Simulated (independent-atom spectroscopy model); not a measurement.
# Electron backscattering and penetration of NdCu₂Ge₂

Material: NdCu₂Ge₂, density 7.949 g/cm³ (from a DFT-relaxed cell). Monte Carlo simulation with 6000 electron tracks, free-atom Dirac elastic cross sections and the Joy-Luo stopping power; no straggling, secondaries or channelling.

Beam tilt 60° from the normal.

```csv
beam (keV),backscatter coefficient,mean exit energy / beam energy,depth holding 99 % of tracks (nm),median deposition depth (nm),radius holding 90 % of exits (nm)
3,0.51,0.75,55,13,34
5,0.54,0.76,120,28,73
20,0.55,0.80,1100,280,640
```

Run: 0.83 s of CPU time on 1 thread of Intel(R) Xeon(R) Processor @ 2.60GHz (shared host), peak memory 0.87 GiB.
